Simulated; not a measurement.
Input file for the program:

Input:
```yaml
crystal:
  lattice:
    - [2.8471480194, 0.0, 0.0]
    - [-1.4235740097, 2.4657025131, 0.0]
    - [0.0, 0.0, 5.2918696887]
  atoms:
    - { symbol: Ni, position: [0.0, 0.0, 0.0] }
    - { symbol: Si, position: [0.3333333333, 0.6666666667, 0.3155435899] }
    - { symbol: Si, position: [0.6666666667, 0.3333333333, 0.6844564101] }
kpoints:
  mp_grid: { grid: [16, 16, 8] }
hamiltonian:
  xc: pbesol
  pseudopotentials: { paw: { folder: ./paw }, kind: paw }
scf:
  occupations: { method: fermi_dirac, width: 0.1 }
phonons:
  method: dfpt
  response_accuracy: low
  eigenvectors: true
  rigid_motions: translations
```

Output (shortened):

```
Pseudopotential: Ni, paw, valence charge 18
Pseudopotential: Si, paw, valence charge 4
Functional definition: PBEsol
Crystal: 3 atoms, lattice volume = 37.150 Å³
Basis set: ecut = 420 eV, 737 PW (Γ), exchange–correlation on 40×40×72 points (8 copies of the dense FFT grid, shifted against one another)
Bands: 17, of which v1, the nominal top of the filled ones, is band 13 counted from 1 (12 counted from 0)
Symmetry: 12 space group operations
k-points: 554 of 2048 (irreducible under 2 space group operations, time reversal used)
SCF iter   1: F=—  HF=-7049.394674 eV  |F-HF|=—  |Δ(HF+E_count)|=         —  Δρ=1.00e-1  dr2=5.13e0  ethr=3.10e-3  ⟨swp⟩=5.6  Hψ=48822  notcnv=0
preconditioner: auto → Kerker (q_TF=auto, 2.571 Å⁻¹)
SCF iter   2: F=—  HF=-7048.903167 eV  |F-HF|=—  |Δ(HF+E_count)|=   4.92e-1  Δρ=3.25e-2  dr2=1.08e0  ethr=3.10e-3  ⟨swp⟩=2.6  Hψ=19951  notcnv=0  defer=46
SCF iter   3: F=—  HF=-7048.695938 eV  |F-HF|=—  |Δ(HF+E_count)|=   2.07e-1  Δρ=1.68e-2  dr2=2.43e-1  ethr=3.10e-3  ⟨swp⟩=2.6  Hψ=15070  notcnv=0  defer=34
SCF iter   4: F=—  HF=-7048.663997 eV  |F-HF|=—  |Δ(HF+E_count)|=   3.19e-2  Δρ=8.85e-3  dr2=1.80e-2  ethr=9.34e-4  ⟨swp⟩=2.0  Hψ=14291  notcnv=0  defer=34
SCF iter   5: F=—  HF=-7048.663614 eV  |F-HF|=—  |Δ(HF+E_count)|=   3.83e-4  Δρ=5.16e-3  dr2=1.11e-2  ethr=6.93e-5  ⟨swp⟩=2.0  Hψ=13424  notcnv=0  defer=31
SCF iter   6: F=—  HF=-7048.662955 eV  |F-HF|=—  |Δ(HF+E_count)|=   6.59e-4  Δρ=2.46e-3  dr2=2.57e-3  ethr=4.26e-5  ⟨swp⟩=1.0  Hψ=9387  notcnv=0  defer=31
SCF iter   7: F=—  HF=-7048.662716 eV  |F-HF|=—  |Δ(HF+E_count)|=   2.39e-4  Δρ=5.65e-4  dr2=1.35e-4  ethr=9.88e-6  ⟨swp⟩=1.0  Hψ=9387  notcnv=0  defer=31
SCF iter   8: F=—  HF=-7048.662706 eV  |F-HF|=—  |Δ(HF+E_count)|=   1.03e-5  Δρ=7.15e-5  dr2=1.96e-6  ethr=5.21e-7  ⟨swp⟩=1.3  Hψ=9701  notcnv=0  defer=31
SCF iter  12: F=-7048.662700 eV  HF=-7048.662700 eV  |F-HF|=1.82e-12  |Δ(HF+E_count)|=  5.46e-12  Δρ=3.75e-8  dr2=4.93e-13  ethr=1.00e-12  ⟨swp⟩=5.4  Hψ=40386  notcnv=0
SCF 1 converged in 12 iterations: F = -7048.662700 eV  dr2 = 4.93e-13
DFPT response loops at Γ: preconditioner auto → Kerker (q_TF=auto, 2.571 Å⁻¹) (partly filled bands, converged f_vac=0.000) …
SCF converged after 12 iterations
Free energy (F): -7048.662700 eV
Harris-Foulkes:  -7048.662700 eV  (|F-HF|=1.82e-12)
Internal energy: -7048.628311 eV  (E = F + TS)
E sigma→0 (E₀):  -7048.645505 eV
Entropy (-TS):   -0.034389 eV (-11.463 meV/atom)
Fermi energy:    13.837626 eV
--- Per-component energies (eV) ---
  E_band       = -312.657800
  E_kinetic    = 429.437292
  E_local      = -4583.107942  (includes V_loc(G=0)·N_el)
  E_nonlocal   = -71.761612
  E_hartree    = 2379.946400
  E_xc         = -228.028819
  E_vxc        = -246.258020  (∫ρ·V_xc dr)
  E_paw        = -2617.565192  (= ΣΔE_a)
  E_vpaw       = -600.861145  (= ΣTr[D̂ρ^β])
  E_aug_tail   = 0.000856  (compensation charges beyond the density's cutoff)
  E_ewald      = -2357.809703
  E_core_change = 0.260411  (= ΣΔE_core)
  E_smearing   = -0.034389  (= −TS)
  E_closure    = 0.000000  (closes the sum)
  Σ components = -7048.662700   (vs F -7048.662700, Δ=0.00e0)
  [band-id]    e_kinetic+e_local+e_nonlocal+2·e_hartree+e_vxc+e_vpaw+e_augmentation_tail = -312.657772   (vs E_band -312.657800, Δ=2.83e-5)
--- Band table (eV; the first three rows and the last of 554) ---
  k-point 0: bands = ["-89.6882", "-50.4609", "-50.1248", "-50.1248", "-0.4275", "4.4318", "5.9789", "10.8203", "11.0687", "11.0687", "11.5011", "11.5011", "19.3551", "20.6776", "20.6776", "21.6097", "21.6097"]
  k-point 1: bands = ["-89.6882", "-50.4609", "-50.1248", "-50.1248", "-0.3621", "3.8594", "6.6651", "10.8081", "11.0689", "11.0689", "11.4999", "11.4999", "18.4576", "20.6407", "20.6407", "21.7239", "21.7239"]
  k-point 2: bands = ["-89.6882", "-50.4609", "-50.1248", "-50.1248", "-0.1788", "3.0138", "7.8346", "10.7595", "11.0692", "11.0692", "11.4971", "11.4971", "16.9321", "20.5667", "20.5667", "22.0216", "22.0216"]
  k-point 553: bands = ["-89.6847", "-50.4560", "-50.1560", "-50.1417", "4.3801", "6.3222", "9.0704", "9.1665", "10.0159", "10.3218", "11.3492", "11.9296", "12.3919", "14.1180", "14.4040", "16.6160", "17.9581"]
--- Phonons (Γ-DFPT): 4 representative perturbations + reference, on 554 of 2048 k-points (Σ response iterations 12) ---
  ASR residual: 1.383e-4 → 0.000e0 eV/Å²; symmetrization residual: 1.993e-5 eV/Å²
  ASR residual per site (eV/Å²): 1.38e-4 2.82e-5 2.82e-5
  Γ frequencies (cm⁻¹): 0.00 0.00 0.00 200.07 200.07 224.88 224.88 312.94 422.76
  non-analytic LO–TO correction: not included (Born effective charges unavailable; polar crystals: no LO–TO splitting at Γ)
```

Cost: very roughly 2.6 core-minutes on shared cores.

Space group P-3m1. The start of the workflow was typed in or built on a structure type; neither database checked (COD, Materials Project) lists it. It is not the phase usual at ambient conditions (space group No. 225). The PBEsol relaxation kept the symmetry of its start; whether a distortion lowers the energy is not shown. No spin polarisation was allowed. The volume moved by -27 % from the start of the relaxation. As this level gives no gap, phonon frequencies hold no LO–TO term and depend on the k-mesh and smearing (Fermi–Dirac, 0.1 eV here).

Potentials: the earlier of the program's two PAW sets. The files were generated under PBE; for other functionals the program regenerates the frozen cores, and for LDA and PBEsol the local potential too.

The program is a plane-wave DFT code.
